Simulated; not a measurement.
## BiAu: what changed settings do

All trials start from this input:

```yaml
crystal:
  lattice:
    - [2.2231616056, -2.200952, 0.0]
    - [2.2231616056, 2.200952, 0.0]
    - [-0.1656758554, 0.0, 5.703555962]
  atoms:
    - { symbol: Bi, position: [0.0, 0.0, 0.5] }
    - { symbol: Au, position: [0.0, 0.0, 0.0] }
basis:
  ecutwfc: 420
kpoints:
  mp_grid: { grid: [6, 6, 4] }
hamiltonian:
  xc: pbe
scf:
  occupations: { method: gaussian, width: 0.1 }
output:
  forces: true
  stress: true
  eigenvalues: true
```

Command:

```bash
dft run input.yaml --threads 1 --pin off --max-ram 1331MiB --backend cpu --events-out ev --progress --plain --runs-dir out
```

The run converges in 6 SCF iterations on 47 irreducible k-points: pressure 0.52 GPa, no gap.

The inputs are trials, many of them unsound on purpose. Their numbers show the effect of the settings and aren't properties of the material. Each trial's input is given as a difference from the reference's; energies are extrapolated to zero smearing where there is one, and pressure is positive in compression.

Trial 1:

```diff
 crystal:
   lattice:
-    - [2.2231616056, -2.200952, 0.0]
-    - [2.2231616056, 2.200952, 0.0]
-    - [-0.1656758554, 0.0, 5.703555962]
+    - [2.3948282423, -2.3709036699, 0.0]
+    - [2.3948282423, 2.3709036699, 0.0]
+    - [-0.1784689051, 0.0, 6.1439694105]
 basis:
-  ecutwfc: 420
+  ecutwfc: 210
+  ecutrho_ratio: 4
 kpoints:
-  mp_grid: { grid: [6, 6, 4] }
+  mp_grid: { grid: [2, 2, 1], shift: [0.81, 0.01, 0.26] }
 scf:
-  occupations: { method: gaussian, width: 0.1 }
+  occupations: { method: tetrahedron }
+  algorithm: fast
+  convergence: { dr2_threshold: "1e-2 eV" }
+  max_iter: 64
+magnetization:
+  spin_polarized: true
+  initial_magnetization: 4.0
+md:
+  n_steps: 4
+  timestep: 1.0
+  ensemble: nvt_langevin
```

What does the program give?

The program refuses the input:

```text
Error: YAML parse error: error: line 18 column 14: unknown variant `fast`, expected one of auto, density_mixing, direct_min
```

Next try, with these keys changed back:

```diff
 scf:
-  algorithm: fast
```

The program refuses the input:

```text
Error: invalid value for `md.temperature`: is required — the nvt_* ensembles, npt_langevin and the maxwell_boltzmann velocity draw need a target temperature in K
```

Next try, with these keys changed back:

```diff
-md:
-  n_steps: 4
-  timestep: 1.0
-  ensemble: nvt_langevin
```

The run converges in 14 SCF iterations on 4 irreducible k-points: energy 6.27 eV per atom above the reference, pressure -7.55 GPa (unreliable at so low a cutoff), gap on the sampled k-points 0.11 eV (the reference is a metal, so it comes from the sampling or the changed settings), cell moment 0.00 μB. It warns that the printed bands weren't solved further after the SCF; that the cutoff lies under the recommended one, 420 eV for these potentials; that the SCF threshold is loose for the forces; that the starting moments were lost; that the state wasn't tested for a lower one; that the SCF threshold is loose for the stress; that the mesh lowers the symmetry; that forces and stress under tetrahedra may miss the energy's slope.

Trial 2:

```diff
 basis:
-  ecutwfc: 420
+  ecutwfc: 650
+  precision: f64
 kpoints:
-  mp_grid: { grid: [6, 6, 4] }
+  mp_grid: { grid: [2, 2, 1] }
 hamiltonian:
-  xc: pbe
+  xc: pbesol
+  hubbard:
+    sites: [{ species: Au, l: d, u: 6.7, j: 0.45 }]
+    projectors: ortho-atomic
 scf:
-  occupations: { method: gaussian, width: 0.1 }
+  occupations: { method: gaussian, width: 0.0059 }
 output:
+  dos: { projected: true }
```

What happens?

The run converges in 8 SCF iterations on 3 irreducible k-points: pressure 0.13 GPa, gap on the sampled k-points 1.06 eV (the reference is a metal, so it comes from the sampling or the changed settings). Under a U the state reached may not be the lowest.

Trial 3:

```diff
 kpoints:
-  mp_grid: { grid: [6, 6, 4] }
+  mp_grid: { grid: [1, 1, 1], shift: [0.44, 0.22, 0.32] }
 scf:
-  occupations: { method: gaussian, width: 0.1 }
+  occupations: { method: gaussian, width: "0.02 Ry" }
+  max_iter: 80
+  convergence: { dr2_threshold: "1e-6 eV" }
```

How does this run end?

The run converges in 7 SCF iterations on 1 irreducible k-point: energy 775 meV per atom above the reference, pressure 4.51 GPa, gap on the sampled k-points 2.73 eV (the reference is a metal, so it comes from the sampling or the changed settings). It warns that the SCF threshold is loose for the forces; that the SCF threshold is loose for the stress.

Trial 4:

```diff
 kpoints:
-  mp_grid: { grid: [6, 6, 4] }
+  mp_grid: { grid: [2, 2, 3] }
 hamiltonian:
+  hubbard: { sites: [{ species: Au, l: d, u_eff: 4.2 }], projectors: atomic }
 scf:
-  occupations: { method: gaussian, width: 0.1 }
+  occupations: { method: fermi_dirac, width: "1000 K" }
```

What does the program give?

The run converges in 9 SCF iterations on 6 irreducible k-points: pressure 2.08 GPa, no gap. It warns that the count of filled bands differs between k-points.

Trial 5:

```diff
-basis:
-  ecutwfc: 420
+basis: {}
 kpoints:
-  mp_grid: { grid: [6, 6, 4] }
+  mp_grid: { grid: [1, 3, 3] }
 hamiltonian:
+  dispersion: d3bj
 scf:
-  occupations: { method: gaussian, width: 0.1 }
+  occupations: { method: fermi_dirac, width: 0.31 }
+  n_extra_bands: 3
```

What happens?

The run converges in 8 SCF iterations on 5 irreducible k-points: pressure -18.92 GPa, no gap. It warns that the mesh lowers the symmetry.

Trial 6:

```diff
 kpoints:
-  mp_grid: { grid: [6, 6, 4] }
+  mp_grid: { grid: [2, 2, 2] }
 scf:
+  max_iter: 80
+  convergence: { dr2_threshold: "1e-4 eV" }
+dielectric:
+  field_mesh: kpoints
```

How does this run end?

The program refuses the input:

```text
Error: dielectric: with output.stress: true / relax.cell: / md.ensemble: npt_langevin / elastic: — a dielectric run assembles no stress — the request is not carried onto its reference SCF, so the run would end without the tensor the deck asked for; drop the stress request and compute the stress in a separate scf run of the same crystal
```

Next try, with these keys changed back:

```diff
-dielectric:
-  field_mesh: kpoints
```

The run converges in 8 SCF iterations on 6 irreducible k-points: energy 253 meV per atom below the reference, pressure 0.70 GPa, no gap. It warns that the SCF threshold is loose for the forces; that the SCF threshold is loose for the stress.

Trial 7:

```diff
-basis:
-  ecutwfc: 420
+basis: {}
 hamiltonian:
+  pseudopotentials: { kind: nc }
 scf:
-  occupations: { method: gaussian, width: 0.1 }
+  occupations: { method: gaussian }
```

What happens?

The run converges in 10 SCF iterations on 47 irreducible k-points: at 1034 eV, the cutoff that these potentials take when none is typed, pressure 0.58 GPa, no gap.

Trial 8:

```diff
 basis:
+  ecutrho_ratio: 5
 kpoints:
-  mp_grid: { grid: [6, 6, 4] }
+  mp_grid: { grid: [2, 2, 2] }
+  band_path: { path: [[0, 0, 0], [0.5, 0, 0], [0.5, 0.5, 0.5]], npoints: 4 }
 hamiltonian:
+  hubbard: { sites: [{ species: Au, l: d, u_eff: 2.6 }] }
 scf:
-  occupations: { method: gaussian, width: 0.1 }
+  occupations: { method: fermi_dirac, width: "0.005 Ry" }
```

What does the program give?

The run converges in 8 SCF iterations on 6 irreducible k-points: pressure 1.11 GPa, no gap. It warns that the count of filled bands differs between k-points.

Trial 9:

```diff
 basis:
-  ecutwfc: 420
+  ecutwfc: 310
 kpoints:
+  band_path: { path: [VBM, CBM], npoints: 5 }
```

What does the program give?

The run converges in 6 SCF iterations on 47 irreducible k-points: energy 56.6 meV per atom above the reference, pressure 0.61 GPa, no gap. It warns that the cutoff lies under the recommended one, 420 eV for these potentials.

Trial 10:

```diff
 kpoints:
-  mp_grid: { grid: [6, 6, 4] }
+  mp_grid: { grid: [2, 2, 2], shift: [0.25, 0.25, 0.25] }
 scf:
+  max_iter: 60
+relax:
+  adjacent_minimum: "off"
+  cell: { p_target: -80 }
+  max_steps: 6
```

What happens?

The run stops unconverged after 40 SCF iterations:

```text
Error: variable-cell relaxation did not converge after 6 steps: max|allowed force component| = 2.52e-29 eV/Å (threshold 1.0e-2), largest principal stress residual = 6.40e1 GPa on the free part of the cell (threshold 5.0e-2). Raise `relax.max_steps` over both its present limit and 6 …
```

Next try, with these keys changed back:

```diff
-relax:
-  adjacent_minimum: "off"
-  cell: { p_target: -80 }
-  max_steps: 6
```

The run converges in 6 SCF iterations on 6 irreducible k-points: energy 106 meV per atom below the reference, pressure -0.49 GPa, no gap.

Run times: 12 of the runs behind this (inputs of 2 atoms; 1 unconverged or failed) lasted 1.6 to 36 s of wall time each (median 3 s), on one thread (processor not recorded). Of these: PBE+D3(BJ) single point, 1.9 s; PBE single point (7 runs), 1.6 to 36 s each; PBEsol+U single point, 3.2 s; PBE+U single point (2 runs), 2.2 to 6.2 s each. The times give a sense of scale, and aren't a controlled comparison. The program was a development build.
